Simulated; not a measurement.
An unnamed-code run. Input:

Unnamed-code input:
```yaml
crystal:
  lattice:
    - [-3.2092239099, 3.2092239099, 1.9546447381]
    - [3.2092239099, -3.2092239099, 1.9546447381]
    - [3.2092239099, 3.2092239099, -1.9546447381]
  atoms:
    - { symbol: Ti, position: [0.0, 0.0, 0.0] }
    - { symbol: Au, position: [0.7941554524, 0.6053835272, 0.3995389796] }
    - { symbol: Au, position: [0.2058445476, 0.3946164728, 0.6004610204] }
    - { symbol: Au, position: [0.6053835272, 0.2058445476, 0.8112280747] }
    - { symbol: Au, position: [0.3946164728, 0.7941554524, 0.1887719253] }
kpoints:
  mp_grid: { grid: [12, 12, 12] }
basis: { xc_grid: 2 }
hamiltonian:
  xc: lda
  pseudopotentials: { kind: paw }
scf:
  occupations: { method: gaussian, width: 0.1 }
relax:
  f_tol: 0.002
  max_steps: 60
  cell: { stress_tol: 0.015 }
output: { eigenvalues: true }
```

Output (shortened):

```
Relaxation: its limit of steps is 60 (relax.max_steps)
Pseudopotentials: kind: paw
Pseudopotential: Ti, paw, valence charge 12
Pseudopotential: Au, paw, valence charge 19
Functional definition: SPW92
Crystal: 5 atoms, lattice volume = 80.524 Å³
Basis set: ecut = 420 eV, 1575 PW (Γ), exchange–correlation on 72×72×72 points (8 copies of the dense FFT grid, shifted against one another)
Bands: 53, of which v1, the nominal top of the filled ones, is band 44 counted from 1 (43 counted from 0)
Symmetry: 8 space group operations
Space group: I4/m (ITA 87), of the structure as read, at distance tolerance 4.3e-5 Å
k-points: 242 of 1728
PAW frozen core: Ti, regenerated for the run's functional, and the local potential with it
PAW frozen core: Au, regenerated for the run's functional, and the local potential with it
Initial wavefunctions: pseudopotential atomic-orbital guess
Eigensolver: davidson
Functional: x = slater, c = lda
all-band conjugate gradients solve this SCF's bands
SCF 1 converged in 7 iterations: F = -53911.871550 eV  dr2 = 3.31e-8
relax step   1: F+E_penalty+E_count = -53911.87155005 eV  Δ(F+E_penalty+E_count) = +0.000e0 eV  max|allowed force component| = 7.116e-4 eV/Å  Δτ_max = 0.0000 Å  P = -0.012 GPa  Ω = 80.524 Å³  (7 SCF iters, dr2 threshold 1.00e-7 eV, accepted)
density extrapolation: transplant  |δρ|_rms = 5.593e-2 e/Å³  SAD shift = 2.963e-3 e/Å³
Crystal: 5 atoms, lattice volume = 80.503 Å³
Basis set: ecut = 420 eV, 1583 PW (Γ), exchange–correlation on 72×72×72 points (8 copies of the dense FFT grid, shifted against one another)
Initial density: handed on by an earlier stage of this run
Initial wavefunctions: those handed on with the density
SCF 2 converged in 6 iterations: F = -53911.871656 eV  dr2 = 6.46e-11
relax step   2: F+E_penalty+E_count = -53911.87165569 eV  Δ(F+E_penalty+E_count) = -1.056e-4 eV  max|allowed force component| = 1.752e-3 eV/Å  Δτ_max = 0.0000 Å  P = +0.035 GPa  Ω = 80.503 Å³  energy of the carried Pulay correction = +5.051e-6 eV  (6 SCF …
density extrapolation: transplant  |δρ|_rms = 5.594e-2 e/Å³  SAD shift = 6.638e-3 e/Å³
Crystal: 5 atoms, lattice volume = 80.613 Å³
Basis set: ecut = 420 eV, 1591 PW (Γ), exchange–correlation on 72×72×72 points (8 copies of the dense FFT grid, shifted against one another)
SCF 3 converged in 6 iterations: F = -53911.871558 eV  dr2 = 1.08e-9
relax step   3: F+E_penalty+E_count = -53911.87155765 eV  Δ(F+E_penalty+E_count) = +9.804e-5 eV  max|allowed force component| = 6.321e-3 eV/Å  Δτ_max = 0.0014 Å  P = -0.242 GPa  Ω = 80.613 Å³  energy of the carried Pulay correction = -3.082e-5 eV  (6 SCF …
density extrapolation: transplant  |δρ|_rms = 5.586e-2 e/Å³  SAD shift = 3.831e-3 e/Å³
Crystal: 5 atoms, lattice volume = 80.509 Å³
SCF 4 converged in 8 iterations: F = -53911.871682 eV  dr2 = 4.12e-12
relax step   4: F+E_penalty+E_count = -53911.87168202 eV  Δ(F+E_penalty+E_count) = -2.633e-5 eV  max|allowed force component| = 9.371e-4 eV/Å  Δτ_max = 0.0006 Å  P = +0.015 GPa  Ω = 80.509 Å³  energy of the carried Pulay correction = +1.997e-6 eV  (8 SCF iters, accepted)
density extrapolation: transplant  |δρ|_rms = 5.594e-2 e/Å³  SAD shift = 4.978e-4 e/Å³
Crystal: 5 atoms, lattice volume = 80.515 Å³
SCF 5 converged in 6 iterations: F = -53911.871680 eV  dr2 = 4.60e-12
relax step   5: F+E_penalty+E_count = -53911.87168047 eV  Δ(F+E_penalty+E_count) = +1.547e-6 eV  max|allowed force component| = 6.814e-4 eV/Å  Δτ_max = 0.0001 Å  P = +0.001 GPa  Ω = 80.515 Å³  energy of the carried Pulay correction = -4.667e-8 eV  (6 SCF …
Crystal: 5 atoms, lattice volume = 80.515 Å³
Initial wavefunctions: pseudopotential atomic-orbital guess (no wavefunctions were taken with the density)
SCF 6 converged in 8 iterations: F = -53911.871679 eV  dr2 = 2.89e-17
relax step   6: F+E_penalty+E_count = -53911.87167929 eV  Δ(F+E_penalty+E_count) = +1.181e-6 eV  max|allowed force component| = 6.851e-4 eV/Å  Δτ_max = 0.0000 Å  P = +0.001 GPa  Ω = 80.515 Å³  stress off target by 1.24e-3 GPa  SCF on the basis re-selected at …
SCF converged after 8 iterations
Stability not checked: this state was not tested for a lower state beside it, because too few of the mixer's solves of this state at the end of the SCF gave a …
Free energy (F): -53911.871679 eV
Harris-Foulkes:  -53911.871679 eV  (|F-HF|=1.46e-11)
Internal energy: -53911.859230 eV  (E = F + TS)
E sigma→0 (E₀):  -53911.865455 eV
Entropy (-TS):   -0.012449 eV (-2.490 meV/atom)
Fermi energy:    21.028490 eV
--- Per-component energies (eV) ---
  E_band       = -954.876114
  E_kinetic    = 2694.754601
  E_local      = -7534.962761  (includes V_loc(G=0)·N_el)
  E_nonlocal   = 330.437868
  E_hartree    = 3208.674322
  E_xc         = -1008.314523
  E_vxc        = -1227.982632  (∫ρ·V_xc dr)
  E_paw        = -38688.847141  (= ΣΔE_a)
  E_vpaw       = -1634.477224  (= ΣTr[D̂ρ^β])
  E_aug_tail   = 0.005392  (compensation charges beyond the density's cutoff)
  E_ewald      = -12916.023808
  E_core_change = 2.416821  (= ΣΔE_core)
  E_smearing   = -0.012449  (= −TS)
  E_closure    = 0.000000  (closes the sum)
  Σ components = -53911.871679   (vs F -53911.871679, Δ=0.00e0)
--- Forces (eV/Å), atoms counted from 1 ---
  atom   1  Ti     0.00000000     0.00000000     0.00000000
  atom   2  Au    -0.00068512     0.00063217     0.00000000
  atom   3  Au     0.00068512    -0.00063217     0.00000000
  atom   4  Au    -0.00063217    -0.00068512     0.00000000
  atom   5  Au     0.00063217     0.00068512     0.00000000
  max |Σ_I F_I| component: 0.00e0 eV/Å
--- Stress (GPa, compression-positive) ---
        0.000448       0.000000       0.000000
        0.000000       0.000448       0.000000
        0.000000       0.000000       0.001242
  P = ⅓ Tr σ = 0.0007 GPa (0.007 kbar)
  The stress holds the Pulay correction. Without it, at fixed plane waves, as pw.x and ABINIT print it: P = -0.0487 GPa
  The stress includes an estimate of the error left by incomplete SCF convergence (largest component  0.0000 GPa; it does not cover the PAW one-centre terms).
--- Band table (eV; the first three rows and the last of 242) ---
  k-point 0: bands = ["-85.5969", "-85.5831", "-85.5807", "-85.5807", "-37.0089", "-36.9532", "-36.9532", "-36.9497", "-36.9497", "-36.9417", "-36.9117", "-36.9056", "-36.8344", "-36.8210", "-36.7847", "-36.7847", "-36.3820", "-12.9824", "-12.9824", …
  k-point 1: bands = ["-85.5967", "-85.5835", "-85.5807", "-85.5805", "-37.0084", "-36.9562", "-36.9539", "-36.9532", "-36.9527", "-36.9353", "-36.9079", "-36.9025", "-36.8348", "-36.8219", "-36.7874", "-36.7848", "-36.3815", "-12.9827", "-12.9823", …
  k-point 2: bands = ["-85.5961", "-85.5844", "-85.5806", "-85.5802", "-37.0075", "-36.9628", "-36.9608", "-36.9558", "-36.9533", "-36.9257", "-36.8988", "-36.8953", "-36.8361", "-36.8243", "-36.7952", "-36.7851", "-36.3798", "-12.9834", "-12.9821", …
  k-point 241: bands = ["-85.5887", "-85.5887", "-85.5836", "-85.5803", "-37.0147", "-37.0004", "-36.9595", "-36.9595", "-36.9002", "-36.8987", "-36.8724", "-36.8628", "-36.8628", "-36.8452", "-36.8452", "-36.7910", "-36.3677", "-12.9852", "-12.9852", …
  band table: 53 of 53 bands, residual norms ≤ 1.0e-3 eV
--- Relaxed structure (5 steps of the walk, 4 accepted, 1 SCFs on fresh bases) ---
  F+E_penalty+E_count = -53911.87167929 eV   max|allowed force component| = 6.851e-4 eV/Å   (the final SCF, on the basis selected at the relaxed cell)
to start a new deck from the relaxed geometry:
  cell:  # Å, volume = 80.5154 Å³
    - [-3.2047486855310274, 3.2047486855310274, 1.959887996332356]
    - [3.2047486855310274, -3.2047486855310274, 1.959887996332356]
    - [3.2047486855310274, 3.2047486855310274, -1.959887996332356]
  atoms:
    - { symbol: Ti, position: [0.0, 0.0, 0.0] }
    - { symbol: Au, position: [0.7942005348964933, 0.6054443126901677, 0.3996448475866612] }
    - { symbol: Au, position: [0.2057994651035067, 0.3945556873098321, 0.6003551524133389] }
    - { symbol: Au, position: [0.6054443126901677, 0.20579946510350663, 0.8112437777936745] }
    - { symbol: Au, position: [0.39455568730983226, 0.7942005348964934, 0.1887562222063255] }
```

Cost: roughly 5 core-minutes on shared cores.

The workflow started from a Materials Project entry (that database holds measured and hypothetical structures alike); the Crystallography Open Database copy checked does not list it. With Ti and Au taken as one species the cell is close to face-centred cubic but tetragonally distorted: it is an ordered arrangement of Ti and Au on a nearly fcc lattice. Its standing as an ambient phase is unchecked. The LDA relaxation kept the symmetry of its start; whether a distortion lowers the energy is not shown. No spin polarisation was allowed. Scalar-relativistic: spin–orbit coupling is off unless named, which matters more the heavier the elements.

Potentials: the later of the program's two PAW sets.

The unnamed code is a plane-wave DFT program.
